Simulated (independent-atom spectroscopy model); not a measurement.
**X-ray reflectivity of WSe₂ / LiNbO₃ / Si**

Model calculation of the specular X-ray reflectivity by Parratt recursion with Névot-Croce roughness and Henke factors; no beam divergence or background; θ is the grazing angle of incidence, not 2θ. Photon energy 8047.8 eV; layers from the top.

```csv
layer,density (g/cm³),thickness (nm),roughness of its top (nm)
WSe₂,9.2,7.01,0.29
LiNbO₃,4.27,52.8,0.65
Si,2.33,substrate,0.67
```

(θ (°), log₁₀ R): (0.070, -0.01), (0.090, -0.01), (0.110, -0.02), (0.130, -0.02), (0.150, -0.02), (0.170, -0.03), (0.190, -0.03), (0.210, -0.04), (0.230, -0.04), (0.250, -0.05), (0.270, -0.06), (0.290, -0.10), (0.310, -0.16), (0.330, -0.26), (0.350, -0.29), (0.370, -0.41), (0.390, -0.41), (0.410, -0.56), (0.430, -0.62), (0.450, -0.65), (0.470, -0.84), (0.490, -0.90), (0.510, -0.95), (0.530, -1.18), (0.550, -1.28), (0.570, -1.31), (0.590, -1.56), (0.610, -1.75), (0.630, -1.74), (0.650, -1.98), (0.670, -2.33), (0.690, -2.25), (0.710, -2.40), (0.730, -2.84), (0.750, -2.59), (0.770, -2.56), (0.790, -2.83), (0.810, -2.62), (0.830, -2.46), (0.850, -2.60), (0.870, -2.61), (0.890, -2.43), (0.910, -2.46), (0.930, -2.60), (0.950, -2.52), (0.970, -2.46), (0.990, -2.58), (1.010, -2.68), (1.030, -2.59), (1.050, -2.63), (1.070, -2.81), (1.090, -2.84), (1.110, -2.79), (1.130, -2.92), (1.150, -3.12), (1.170, -3.09), (1.190, -3.10), (1.210, -3.33), (1.230, -3.46), (1.250, -3.37)

The reflectivity stays below one half from 0.37° on. Away from its ends the grid shows 9 minima deeper than 0.02 in log₁₀ R, and log₁₀ R is -3.4 at 1.25°. Above the critical angle this step would barely resolve the fastest fringes.
